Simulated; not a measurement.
This cell of hypothetical TaAs (CsCl type) is off equilibrium:

```yaml
crystal:
  lattice:
    - [3.14601, 0.00000, 0.00000]
    - [0.00000, 3.14601, 0.00000]
    - [0.00000, 0.00000, 3.14601]
  atoms:
    - { symbol: Ta, position: [0.00000, 0.00000, 0.00000] }
    - { symbol: As, position: [0.50000, 0.50000, 0.50000] }
```

Method: PBEsol (plane waves to 420 eV, PAW, scalar-relativistic). k mesh 15×15×15 (Γ-centred), Fermi-Dirac smearing 0.05 eV. Energies are smeared free energies. Stress and pressure are positive under compression. Spin-orbit coupling is left out, though Ta is heavy. TaAs is run without spin polarisation. TaAs was placed on the CsCl prototype; in this space group it isn't among the measured cells at hand, so it is a hypothetical phase, unless it forms under other conditions. TaAs was relaxed with its symmetry unable to fall.

Task: What is the stress tensor (GPa)?

Result: 
```
    6.3      0.0      0.0
    0.0      6.3      0.0
    0.0      0.0      6.3
```
The pressure, a third of the trace, is 6.3 GPa.

Task: It is the relaxed cell scaled evenly to V/V₀ = 0.970, atoms relaxed where free. What is its energy relative to the relaxed cell?

Result: 9 meV/atom.

(Under strain, the slope of the energy per volume gives the stress and its curvature an elastic modulus.)
